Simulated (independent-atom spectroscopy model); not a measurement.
Calculated for a thin film: kinematic factor at the mean atomic weight, Rutherford cross section in the laboratory frame with L'Ecuyer screening, area = atoms × cross section. Energy loss, isotope splitting and nuclear resonances are left out, resolution is ideal, and atoms about as light as the ion give no peak. Conditions: 1.5 MeV ⁴He ions, scattering angle 120°.

Task: Every element of the compound shows at least one peak. Which elements are present, and in what ratio?

```
energy (keV)  relative intensity
         202                 1.3
         695                27.8
        1190               100.0
        1222                45.4
```

In this model the signal per atom, relative to the largest, is 0.00719 for the peak at 202, 0.0766 for the peak at 695, 0.734 for the peak at 1190, 1.00 for the peak at 1222.

Result: Li₄Cr₃NiO₈. Assignments: 202 Li, 695 O, 1190 Cr, 1222 Ni. Intensity over signal per atom gives Li 1.3/0.00719 ≈ 180, O 27.8/0.0766 ≈ 360, Cr 100.0/0.734 ≈ 140, Ni 45.4/1.00 ≈ 45, in the ratio 4 : 8 : 3 : 1.
